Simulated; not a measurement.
In plane-wave PAW PBE, ScPd in the CsCl type structure (Pm-3m) relaxes to a = 3.316 Å. Its formation energy from the elements is -0.89 eV/atom, with no fitted shifts.

Electronic character: metallic (no gap).

The workflow started from a Materials Project entry (that database holds measured and hypothetical structures alike); the Crystallography Open Database files this formula in space group No. 221, but the cells were not matched. Whether it is the stable phase at ambient conditions was not checked. The PBE relaxation kept the symmetry of its start; its stability against distortions is not shown here. The run is not spin-polarised. The references are the lowest solids computed at this level, not always the standard phases. Spin–orbit coupling is left out wherever it is not named.

Potentials: the later of the program's two PAW sets.
